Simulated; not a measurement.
**Sb2Au and its competing phases**

Method: DFT PBE, scalar-relativistic, plane waves, PAW. All cells share a 420 eV cutoff and Γ-centred k meshes spaced at most about 0.3 Å⁻¹ (about 0.25 or finer for metals, 2π included). No spin polarisation.

Energies over the elements count from the elements' standard structures at the same level, with no fitted energy shifts.

These are static total energies at zero pressure. Spin–orbit coupling, which can matter for Au and Sb, is left out.

The competitors are the elements and 3 reference phases of this chemical system (from databases or known types: Sb2Au, Sb3Au, SbAu3), relaxed at the same level; other known phases may be missing.

The candidate was reached from: FeSi2 type (P4/mmm).

```cif
data_structure
_symmetry_space_group_name_H-M 'P 1'
_symmetry_Int_Tables_number 1
_cell_length_a 3.1454
_cell_length_b 3.1454
_cell_length_c 7.7433
_cell_angle_alpha 90.000
_cell_angle_beta 90.000
_cell_angle_gamma 90.000
_cell_volume 76.61
loop_
_atom_site_label
_atom_site_type_symbol
_atom_site_fract_x
_atom_site_fract_y
_atom_site_fract_z
_atom_site_occupancy
Sb1 Sb 0.50000 0.50000 0.28732 1
Sb2 Sb 0.50000 0.50000 0.71268 1
Au1 Au 0.00000 0.00000 0.00000 1
```

Problem. Is it stable, and against what?

Solution. Not the lowest form: another structure of the same formula lies lower. Its formation energy is 0.188 eV/atom. The lowest competing phase at this composition is this:

| phase | space group | source | share of atoms | ΔE_f (eV/atom) |
| --- | --- | --- | --- | --- |
| Sb2Au | Pa-3 (No. 205) | COD | 1.0000 | -0.072 |

The candidate lies 0.26 eV/atom above this phase. The candidate matches no cell in the subsets of the Crystallography Open Database and the Materials Project at hand. A phase this far over the hull is unlikely to be made.
